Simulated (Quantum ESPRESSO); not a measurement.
```
KH2O2P
1.0
    3.70677    -3.72615     0.00000
    3.70677     3.72615     0.00000
   -3.10933     0.00000     6.59242
K H P O
2 4 2 4
Cartesian
  2.92944   1.06583   1.64810
  1.37478  -1.06583   4.94431
  6.14166   0.44565   0.66478
 -1.83743  -0.44565   5.92764
 -0.28277   0.44565   2.63143
  4.58699  -0.44565   3.96099
  2.92944  -2.36834   1.64810
  1.37478   2.36834   4.94431
  4.09314  -1.59099   1.05492
  0.21108   1.59099   5.53750
  1.76575  -1.59099   2.24129
  2.53847   1.59099   4.35113
```
The cell comes from the Materials Project (a computed structure). It is KP(HO)2 in C2/c; whether this form has been observed was not checked. Stability against distortions was not tested. Forces on the atoms reach 0.26 eV/Å at this level.

A lattice sum over point charges, one formal value an element (K +1, P +5, H -1, O -2), with no Sternheimer factor, costs far less than a self-consistent run. Taken along the main axis of each site's self-consistent tensor, it gives:

```
site                     V along that axis, point charges (a.u.)
-----------------------  ---------------------------------------
K (atoms 1, 2)                                             0.013
H (atoms 3, 4, 5, 6)                                       0.455
P (atoms 7, 8)                                            -0.103
O (atoms 9, 10, 11, 12)                                    0.374
```

Task: How do the values of PBE PAW (JTH datasets; density from pw.x of a modified build of Quantum ESPRESSO, gradients reconstructed from it by a script) compare?

Result: 
```
site  Vzz, PAW (a.u.)  PAW over point charges
----  ---------------  ----------------------
K               0.119                     9.1
H               0.156                     0.3
P              -0.152                     1.5
O               0.768                     2.1
```
  Cores are frozen. Against all-electron runs on small test molecules, this scheme's |Vzz| missed by +10 % on K, −3 to +1 % on H, −2 to +6 % on O. P had no test against all-electron runs.
